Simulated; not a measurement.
Space group Pm-3m (No. 221); a = b = c = 2.6191 Å, α = β = γ = 90.00°

```csv
atom,site,symmetry,x,y,z
Si,1a,m-3m,0.0000,0.0000,0.0000
C,1b,m-3m,0.5000,0.5000,0.5000
```

Problem. Do the factor-group analysis of the Γ-point phonons.

Solution. Point group m-3m, 2 atoms in the primitive cell, 6 modes. Γ = 2T1u. Acoustic: T1u. IR active: T1u. Raman active: none. Silent: none. (Labels as in phonopy's character tables, standard setting.)

Cell and atoms are relaxed ones (r2SCAN, not spin-polarised, no dispersion term). This is a model phase: the elements were set into a structure type, and it need not exist. (spglib and pymatgen; tolerance 0.01 Å.)
